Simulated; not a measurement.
Input:

Input:
```yaml
crystal:
  lattice:
    - [2.953802648, 0.0, 0.0]
    - [0.0, 2.953802648, 0.0]
    - [0.0, 0.0, 2.953802648]
  atoms:
    - { symbol: Al, position: [0.0, 0.0, 0.0] }
    - { symbol: Ru, position: [0.5, 0.5, 0.5] }
kpoints:
  mp_grid: { grid: [14, 14, 14] }
  band_path:
    path:
      - [[0.0, 0.0, 0.0], [0.0, 0.5, 0.0], [0.5, 0.5, 0.0], [0.0, 0.0, 0.0], [0.5, 0.5, 0.5], [0.0, 0.5, 0.0]]  # Γ-X-M-Γ-R-X
      - [[0.5, 0.5, 0.5], [0.5, 0.5, 0.0]]  # R-M
    npoints: 18
basis: { xc_grid: 2 }
hamiltonian:
  xc: lda
  pseudopotentials: { paw: { folder: ./paw }, kind: paw }
scf:
  n_extra_bands: 8
  convergence: { dr2_threshold: 0.0000000001 }
  occupations: { method: gaussian, width: 0.1 }
checkpoint: { write: metal.run }
output:
  forces: true
  stress: true
  eigenvalues: true
  cutoff_correction: 700 eV
  dos:
    e_range: [-15.0, 12.0]
    de: 0.05
    nscf_kmesh: { grid: [21, 21, 21] }
    projected: { site_lists: { cell: [Al, Ru] } }
```

Output (shortened):

```
Pseudopotential: Al, paw, valence charge 3
Pseudopotential: Ru, paw, valence charge 16
Functional definition: SPW92
Crystal: 2 atoms, lattice volume = 25.772 Å³
Basis set: ecut = 420 eV, 485 PW (Γ), exchange–correlation on 40×40×40 points (8 copies of the dense FFT grid, shifted against one another)
Bands: 18, of which v1, the nominal top of the filled ones, is band 10 counted from 1 (9 counted from 0)
Symmetry: 48 space group operations
Space group: Pm-3m (ITA 221), of the structure as read, at distance tolerance 3.0e-5 Å
k-points: 120 of 2744
SCF iter   1: F=—  HF=-6273.557795 eV  |F-HF|=—  |Δ(HF+E_count)|=         —  Δρ=1.18e-1  dr2=4.20e0  ethr=3.10e-3  ⟨swp⟩=5.0  Hψ=10975  notcnv=0  defer=7
preconditioner: auto → none
SCF iter   2: F=—  HF=-6272.891949 eV  |F-HF|=—  |Δ(HF+E_count)|=   6.66e-1  Δρ=7.18e-2  dr2=1.65e0  ethr=3.10e-3  ⟨swp⟩=2.2  Hψ=3907  notcnv=0  defer=325
SCF iter   3: F=—  HF=-6272.500739 eV  |F-HF|=—  |Δ(HF+E_count)|=   3.91e-1  Δρ=5.39e-3  dr2=9.78e-3  ethr=3.10e-3  ⟨swp⟩=2.1  Hψ=3025  notcnv=0  defer=325
SCF iter   4: F=—  HF=-6272.498958 eV  |F-HF|=—  |Δ(HF+E_count)|=   1.78e-3  Δρ=5.75e-4  dr2=2.66e-5  ethr=5.15e-5  ⟨swp⟩=1.1  Hψ=3051  notcnv=0  defer=329
SCF iter   5: F=—  HF=-6272.498961 eV  |F-HF|=—  |Δ(HF+E_count)|=   3.78e-6  Δρ=4.85e-5  dr2=2.28e-7  ethr=1.40e-7  ⟨swp⟩=2.3  Hψ=2642  notcnv=0  defer=329
SCF iter   6: F=—  HF=-6272.498962 eV  |F-HF|=—  |Δ(HF+E_count)|=   1.02e-6  Δρ=7.38e-6  dr2=1.29e-8  ethr=1.20e-9  ⟨swp⟩=2.0  Hψ=2977  notcnv=0  defer=329
SCF iter   7: F=-6272.498962 eV  HF=-6272.498962 eV  |F-HF|=1.18e-11  |Δ(HF+E_count)|=   2.94e-9  Δρ=4.13e-7  dr2=2.00e-11  ethr=1.00e-12  ⟨swp⟩=8.1  Hψ=11009  notcnv=0
SCF 1 converged in 7 iterations: F = -6272.498962 eV  dr2 = 2.00e-11
NSCF: frozen V_eff on 110 k-points
NSCF: frozen V_eff on 286 k-points
SCF converged after 7 iterations
Free energy (F): -6272.498962 eV
Harris-Foulkes:  -6272.498962 eV  (|F-HF|=1.18e-11)
Internal energy: -6272.489967 eV  (E = F + TS)
E sigma→0 (E₀):  -6272.494465 eV
Entropy (-TS):   -0.008995 eV (-4.498 meV/atom)
Estimated correction to a cutoff of 700 eV: -0.003273 eV
Fermi energy:    16.467679 eV
--- Per-component energies (eV) ---
  E_band       = -113.644158
  E_kinetic    = 490.266353
  E_local      = -1780.939660  (includes V_loc(G=0)·N_el)
  E_nonlocal   = 431.908985
  E_hartree    = 644.199678
  E_xc         = -209.095016
  E_vxc        = -247.418627  (∫ρ·V_xc dr)
  E_paw        = -3829.108445  (= ΣΔE_a)
  E_vpaw       = -295.861350  (= ΣTr[D̂ρ^β])
  E_aug_tail   = 0.000610  (compensation charges beyond the density's cutoff)
  E_ewald      = -2020.349874
  E_core_change = 0.627401  (= ΣΔE_core)
  E_smearing   = -0.008995  (= −TS)
  E_closure    =  0.000000  (closes the sum)
  Σ components = -6272.498962   (vs F -6272.498962, Δ=0.00e0)
  [band-id]    e_kinetic+e_local+e_nonlocal+2·e_hartree+e_vxc+e_vpaw+e_augmentation_tail = -113.644332   (vs E_band -113.644158, Δ=-1.74e-4)
--- Forces (eV/Å), atoms counted from 1 ---
  atom   1  Al     0.00000000     0.00000000     0.00000000
  atom   2  Ru     0.00000000     0.00000000     0.00000000
  max |Σ_I F_I| component: 0.0 eV/Å
--- Stress (GPa, compression-positive) ---
        0.005914       0.000000       0.000000
        0.000000       0.005914       0.000000
        0.000000       0.000000       0.005914
  P = ⅓ Tr σ = 0.0059 GPa (0.059 kbar)
--- Band table (eV; the first three rows and the last of 120) ---
  k-point 0: bands = ["-55.2011", "-25.1957", "-25.1957", "-25.1957", "6.5897", "12.6727", "12.6727", "16.6692", "16.6692", "16.6692", "22.6804", "22.6804", "22.6804", "27.6821", "27.6821", "32.0838", "36.3344", "36.3344"]
  k-point 1: bands = ["-55.2002", "-25.2079", "-25.1947", "-25.1947", "6.6909", "12.7087", "12.7122", "16.5380", "16.5380", "16.6823", "22.1991", "22.8853", "22.8853", "27.4392", "28.0677", "32.3906", "35.9689", "35.9689"]
  k-point 2: bands = ["-55.1976", "-25.2421", "-25.1918", "-25.1918", "6.9894", "12.8024", "12.8121", "16.2043", "16.2043", "16.7194", "21.1722", "23.4397", "23.4397", "26.8115", "28.7725", "33.3502", "35.0242", "35.0242"]
  k-point 119: bands = ["-55.1454", "-25.3813", "-25.3813", "-25.3813", "11.6385", "11.6385", "11.6385", "18.1816", "18.1816", "19.1912", "20.6772", "20.6772", "20.6772", "25.4046", "25.4046", "25.4046", "28.7790", "42.1718"]
```

Cost: about 8 core-seconds (a rough figure) on shared cores.

Symmetry was held in the LDA relaxation; of distortions, only those at the zone centre were tested. The run is not spin-polarised. Scalar-relativistic: spin–orbit coupling is off unless named, which matters more the heavier the elements.

Potentials: the earlier of the program's two PAW sets. The files were generated under PBE; for other functionals the program regenerates the frozen cores, and for LDA and PBEsol the local potential too.

The program is a plane-wave DFT code.
